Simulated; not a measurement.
NaSbF₆: Electric field gradients

The cell is a COD entry, ions relaxed with PBE at fixed cell.

```cif
data_NaSbF6
_symmetry_space_group_name_H-M 'Pa-3'
_symmetry_Int_Tables_number 205
_cell_length_a 8.1800
_cell_length_b 8.1800
_cell_length_c 8.1800
_cell_angle_alpha 90.000
_cell_angle_beta 90.000
_cell_angle_gamma 90.000
loop_
_atom_site_label
_atom_site_type_symbol
_atom_site_symmetry_multiplicity
_atom_site_Wyckoff_symbol
_atom_site_fract_x
_atom_site_fract_y
_atom_site_fract_z
Na Na 4 b 0.5000 0.5000 0.5000
Sb Sb 4 a 0.0000 0.0000 0.0000
F F 24 d 0.9985 0.0013 0.2327
```

One atom of each set is listed.

Level of theory: DFT, r2SCAN, plane waves and PAW, scalar-relativistic, 500 eV cutoff, Γ-centred 3×3×3 k-points, Fermi–Dirac smearing 0.02 eV.

V_zz is the principal component of the electric field gradient with the largest magnitude, η = (V_xx − V_yy)/V_zz and C_Q = eQV_zz/h.

Na-23: I = 3/2, Q = 104.0 mb; 123Sb: I = 7/2, Q = -692.0 mb. Nuclear quadrupole moments: year-2017 set (Pyykkö).

(1) What field gradients does the calculation give at each kind of site?

Answers

(1) 

```json
{"site": "Na", "atoms": "4", "first shell": "6 F at 2.19 Å", "V_zz (10²¹ V/m²)": "0.046", "η": "0.00", "C_Q (MHz)": "0.117"}
{"site": "Sb", "atoms": "4", "first shell": "6 F at 1.90 Å", "V_zz (10²¹ V/m²)": "0.069", "η": "0.00", "C_Q (MHz)": "-1.16"}
{"site": "F", "atoms": "24", "first shell": "1 Sb at 1.90 Å, 1 Na at 2.19 Å, angle 179°", "V_zz (10²¹ V/m²)": "16.16", "η": "0.00", "C_Q (MHz)": "–"}
```

An axis of threefold or higher order runs through Na and Sb, so V_zz lies along it and η is zero. At F V_zz points along the shorter of its two bonds, to Sb (within 1°).

F has no stable isotope with a ground-state quadrupole moment in the table, so no C_Q is given.

The largest force is 0.5 eV/Å, so the atoms aren't at the calculated equilibrium and relaxing them would move these values. Without spin–orbit coupling (the program notes it for Sb) the gradients can shift by some per cent, and by up to a factor of two, as the program warns. With these PAW files V_zz is typically within 2 to 3 % of all-electron values, but misses above 10 % occur on Sb.

Hardware: 1 thread of Arm Neoverse N1 (aarch64; 60 cores open to the job, memory cap 3.0 GiB, no GPU), a shared host with a load of 0.9 a core. Wall time 2.1 min, CPU time 2.1 min, peak memory 1.8 GiB.
